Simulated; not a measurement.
# La2S3 and its competing phases

Theory: DFT PBE, scalar-relativistic, plane waves, PAW. Settings: cutoff 420 eV, Γ-centred meshes spaced at most about 0.3 Å⁻¹ (2π included), Gaussian smearing. No spin polarisation.

The zero of energy is the elements' standard structures at the same level; no fitted shifts are applied.

Temperature and zero-point effects are left out. Weakly bound directions are ill-defined at this level, which has no dispersion term (R-3m), and this can change margins and order among such cells. The reference form of S is held partly by dispersion forces, which this level lacks.

The competitors are the elements and 5 reference phases of this chemical system (from databases or known types: La10S19, La2S3, La3S4, LaS, LaS2), relaxed at the same level; other known phases may be missing.

The candidate was reached from: Br2Cl3 type (R-3m).

```yaml
crystal:
  lattice:
    - [4.28042, 2.47130, 4.08583]
    - [-4.28042, 2.47130, 4.08583]
    - [0.00000, -4.94260, 4.08583]
  atoms:
    - { symbol: La, position: [0.75863, 0.75863, 0.75863] }
    - { symbol: La, position: [0.24137, 0.24137, 0.24137] }
    - { symbol: S, position: [0.00000, 0.50000, 0.00000] }
    - { symbol: S, position: [0.00000, 0.00000, 0.50000] }
    - { symbol: S, position: [0.50000, 0.00000, 0.00000] }
```

Problem. Is it stable, and against what?

Solution. Not the lowest form: another structure of the same formula lies lower. Its formation energy is -1.341 eV/atom. The lowest competing phase at this composition is this:

```json
{"phase": "La2S3", "space group": "Pnma (No. 62)", "source": "Materials Project", "share of atoms": "1.0000", "ΔE_f (eV/atom)": "-2.207"}
```

The candidate lies 0.87 eV/atom above this phase. The candidate matches no cell in the subsets of the Crystallography Open Database and the Materials Project at hand. A phase this far over the hull is unlikely to be made.
